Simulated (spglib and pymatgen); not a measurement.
# ZnS in P3m1

```cif
data_S20Zn20
_chemical_formula_sum 'Zn20 S20'
_space_group_name_H-M_alt 'P3m1'
_space_group_IT_number 156
_space_group_name_Hall 'P 3 -2"'
_cell_length_a 3.80712
_cell_length_b 3.80712
_cell_length_c 62.27761
_cell_angle_alpha 90.000
_cell_angle_beta 90.000
_cell_angle_gamma 120.000
loop_
_atom_site_label
_atom_site_type_symbol
_atom_site_symmetry_multiplicity
_atom_site_Wyckoff_symbol
_atom_site_fract_x
_atom_site_fract_y
_atom_site_fract_z
_atom_site_occupancy
Zn1 Zn 1 b 0.33333 0.66667 0.05000 1
Zn2 Zn 1 c 0.66667 0.33333 0.80000 1
Zn3 Zn 1 b 0.33333 0.66667 0.69990 1
Zn4 Zn 1 a 0.00000 0.00000 0.30000 1
Zn5 Zn 1 c 0.66667 0.33333 0.35000 1
Zn6 Zn 1 c 0.66667 0.33333 0.50000 1
Zn7 Zn 1 c 0.66667 0.33333 0.94990 1
Zn8 Zn 1 c 0.66667 0.33333 0.10010 1
Zn9 Zn 1 a 0.00000 0.00000 0.65000 1
Zn10 Zn 1 b 0.33333 0.66667 0.55010 1
Zn11 Zn 1 c 0.66667 0.33333 0.60010 1
Zn12 Zn 1 a 0.00000 0.00000 0.00000 1
Zn13 Zn 1 a 0.00000 0.00000 0.45000 1
Zn14 Zn 1 b 0.33333 0.66667 0.40010 1
Zn15 Zn 1 a 0.00000 0.00000 0.90000 1
Zn16 Zn 1 a 0.00000 0.00000 0.15000 1
Zn17 Zn 1 b 0.33333 0.66667 0.85010 1
Zn18 Zn 1 b 0.33333 0.66667 0.20000 1
Zn19 Zn 1 a 0.00000 0.00000 0.75000 1
Zn20 Zn 1 c 0.66667 0.33333 0.25000 1
S1 S 1 a 0.00000 0.00000 0.33750 1
S2 S 1 c 0.66667 0.33333 0.83750 1
S3 S 1 a 0.00000 0.00000 0.93740 1
S4 S 1 b 0.33333 0.66667 0.88750 1
S5 S 1 c 0.66667 0.33333 0.28750 1
S6 S 1 b 0.33333 0.66667 0.58760 1
S7 S 1 b 0.33333 0.66667 0.08750 1
S8 S 1 a 0.00000 0.00000 0.03740 1
S9 S 1 a 0.00000 0.00000 0.78740 1
S10 S 1 c 0.66667 0.33333 0.38750 1
S11 S 1 b 0.33333 0.66667 0.73740 1
S12 S 1 b 0.33333 0.66667 0.23750 1
S13 S 1 a 0.00000 0.00000 0.48750 1
S14 S 1 c 0.66667 0.33333 0.98750 1
S15 S 1 c 0.66667 0.33333 0.53750 1
S16 S 1 c 0.66667 0.33333 0.63750 1
S17 S 1 c 0.66667 0.33333 0.13750 1
S18 S 1 a 0.00000 0.00000 0.68740 1
S19 S 1 b 0.33333 0.66667 0.43750 1
S20 S 1 a 0.00000 0.00000 0.18750 1
```

### Question
Do the factor-group analysis of the Γ-point phonons.

### Answer
Point group 3m, 40 atoms in the primitive cell, 120 modes. Γ = 40A1 + 40E. Acoustic: A1 + E. IR active: 39A1 + 39E. Raman active: 39A1 + 39E. Silent: none. (Labels as in phonopy's character tables, standard setting.)

### Question
State what symmetry allows for the dielectric, piezoelectric and elastic tensors.

### Answer
| Property | Value |
|---|---|
| Point group | 3m |
| Centre of inversion | no |
| Chiral (Sohncke) group | no |
| Spontaneous polarisation | allowed, components z |
| Dielectric tensor | 2 independent; non-zero ε11, ε22, ε33 |
| Piezoelectric tensor | 4 independent; non-zero d15, d16, d21, d22, d24, d31, d32, d33 |
| Elastic tensor | 6 independent; non-zero C11, C12, C13, C14, C22, C23, C24, C33, C44, C55, C56, C66 |

(Cartesian frame: a along x, b in the xy plane; Voigt indices.)

Structure: Materials Project mp-556732, relaxed with DFT. By spglib and pymatgen, symprec 0.01 Å.
